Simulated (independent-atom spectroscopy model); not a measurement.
Simulated ion backscattering from a thin film (Rutherford cross sections with L'Ecuyer screening, mean atomic weights, no energy loss or resonances); ideal resolution, and atoms about as light as the ion give no peak. Conditions: 1.5 MeV ⁴He ions, scattering angle 160°.

Q: Which composition gives this spectrum?

| energy (keV) | relative intensity |
| --- | --- |
| 1211 | 25.3 |
| 1259 | 18.8 |
| 1290 | 100.0 |

In this model the signal per atom, relative to the largest, is 0.506 for the peak at 1211, 0.752 for the peak at 1259, 1.00 for the peak at 1290.

A. Y₂GeRh₃
B. Y₂Ge₅Rh₃
C. YGe₂Rh₄
D. YGeRh₂

A: C. Assignments: 1211 Ge, 1259 Y, 1290 Rh. Intensity over signal per atom gives Ge 25.3/0.506 ≈ 50, Y 18.8/0.752 ≈ 25, Rh 100.0/1.00 ≈ 100, in the ratio 2 : 1 : 4.
